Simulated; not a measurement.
LaAlO₃:
```cif
data_Al6La6O18
_chemical_formula_sum 'La6 Al6 O18'
_space_group_name_H-M_alt 'R-3c :H'
_space_group_IT_number 167
_space_group_name_Hall '-R 3 2"c'
_cell_length_a 5.35819
_cell_length_b 5.35819
_cell_length_c 13.06786
_cell_angle_alpha 90.000
_cell_angle_beta 90.000
_cell_angle_gamma 120.000
loop_
_atom_site_label
_atom_site_type_symbol
_atom_site_symmetry_multiplicity
_atom_site_Wyckoff_symbol
_atom_site_fract_x
_atom_site_fract_y
_atom_site_fract_z
_atom_site_occupancy
La1 La 6 a 0.00000 0.00000 0.25000 1
Al1 Al 6 b 0.00000 0.00000 0.00000 1
O1 O 18 e 0.46565 0.46565 0.25000 1
```
(The calculation used a cell of 10 atoms; values per cell refer to that cell.)

Relaxed at zero pressure with the unnamed program at the HSE06 level (PAW).

Task: The volume is raised by 6 % and shape and atoms relax at that volume. What pressure results, and how do the axes share the change?

Result: -10.3 GPa; a 2.0 %, b 2.0 %, c 1.9 %; the energy rises by 22 meV/atom.

Task: The gap sampled on the k-mesh is 5.47 eV before. And after?

Result: 5.59 eV.

Task: Give the new structure.

Result: 
Space group R-3c, hexagonal axes (No. 167); a = 5.464 Å, b = 5.464 Å, c = 13.318 Å, α = 90.00°, β = 90.00°, γ = 120.00°

| atom | site | symmetry | x | y | z |
|---|---|---|---|---|---|
| La | 6a | 32 | 0.0000 | 0.0000 | 0.2500 |
| Al | 6b | -3. | 0.0000 | 0.0000 | 0.0000 |
| O | 18e | .2 | 0.4570 | 0.4570 | 0.2500 |

The phase is kept; no other phase was compared at this pressure.

The cell was relaxed with HSE06 under the symmetry of its start. Scalar-relativistic: spin–orbit coupling is off unless named, which matters more the heavier the elements.

Potentials: the later of the program's two PAW sets.
